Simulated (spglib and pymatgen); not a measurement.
## MgF$_{2}$ structure problem

```cif
data_F4Mg2
_chemical_formula_sum 'Mg2 F4'
_space_group_name_H-M_alt 'Pnnm'
_space_group_IT_number 58
_space_group_name_Hall '-P 2 2n'
_cell_length_a 4.64398
_cell_length_b 4.73495
_cell_length_c 3.09233
_cell_angle_alpha 90.000
_cell_angle_beta 90.000
_cell_angle_gamma 90.000
loop_
_atom_site_label
_atom_site_type_symbol
_atom_site_symmetry_multiplicity
_atom_site_Wyckoff_symbol
_atom_site_fract_x
_atom_site_fract_y
_atom_site_fract_z
_atom_site_occupancy
Mg1 Mg 2 a 0.00000 0.00000 0.00000 1
F1 F 4 g 0.28583 0.32018 0.00000 1
```

Q: With the formal charges Mg +2, F -1, give the electrostatic site potentials and the Ewald energy per formula unit.

A: Ewald energy -34.20 eV per MgF2 (-3300 kJ/mol). Potentials: Mg (2a) -21.71 V, F (4g) 12.50 V (zero of potential: the cell average). This is the point-charge term alone, without repulsion, polarisation or covalency.

Structure: Materials Project mp-1072956, relaxed with DFT. (spglib and pymatgen; tolerance 0.01 Å.)
